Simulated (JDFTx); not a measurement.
YSi(110) slab cut from bulk YSi (space group Cmcm, indices of the conventional cell, lattice of the Materials Project entry mp-9972, not re-optimised): 12 atoms in 12 planes, a 1x1 cell of 21.86 Å² (|a| = 3.834, |b| = 5.702 Å), 10.8 Å between the outermost planes, Y outermost, slab composition Y6Si6, cell height 26.8 Å, 6×4×1 k mesh, Fermi smearing 0.01 Ha, no spin polarisation. Whether this polymorph is the ambient one wasn't checked.

All numbers are PBE, GBRV ultrasoft potentials, plane waves to 20/100 Ha results from a modified build of JDFTx, not measurements. Vacuum. The outer atoms relax from bulk positions, keeping the cell's symmetry; the lattice is not PBE's own optimum in this code, and that strain can shift the moves by a few hundredths of an ångström. Input:

```
lattice \
  7.2445485577 0.0000000000 0.0000000000 \
  0.0000000000 10.7750873101 0.0000000000 \
  0.0000000000 0.0000000000 50.6446601400
coords-type Lattice
ion Si 0.7500000000 0.1187532690 -0.1594112770 0
ion Si 0.2500000000 0.8593551980 -0.1370244510 0
ion Si 0.7500000000 0.4013401930 -0.0111934130 0
ion Si 0.2500000000 0.1419421220 0.0111934130 0
ion Si 0.7500000000 0.6839271160 0.1370244510 0
ion Si 0.2500000000 0.4245290450 0.1594112770 0
ion Y 0.7500000000 0.6062409700 -0.2014829180 1
ion Y 0.2500000000 0.3718674960 -0.0949528100 0
ion Y 0.7500000000 0.8888278940 -0.0532650540 0
ion Y 0.2500000000 0.6544544200 0.0532650540 0
ion Y 0.7500000000 0.1714148180 0.0949528100 0
ion Y 0.2500000000 0.9370413440 0.2014829180 1
ion-species pseudo/si_pbe_v1.upf
ion-species pseudo/y_pbe_v1.4.upf
elec-cutoff 20 100
elec-ex-corr gga-PBE
coulomb-interaction Slab 001
coulomb-truncation-embed 0 0 0
kpoint-folding 6 4 1
elec-smearing Fermi 0.01
lcao-params 10
elec-n-bands 62
electronic-scf nIterations 100 energyDiffThreshold 1e-07
ionic-minimize nIterations 10 energyDiffThreshold 1e-5 knormThreshold 4e-4
dump-name vac.$VAR
dump End State Ecomponents EigStats BandEigs Forces ElecDensity IonicPositions Fillings Kpoints Dtot
```

### Question
How far do the free atoms of the upper face move along the normal, and how much energy is released?

### Answer
Y (atom 12) -0.13 Å (positive: outward). The free energy falls by 0.094 eV per cell, 35 mJ/m².
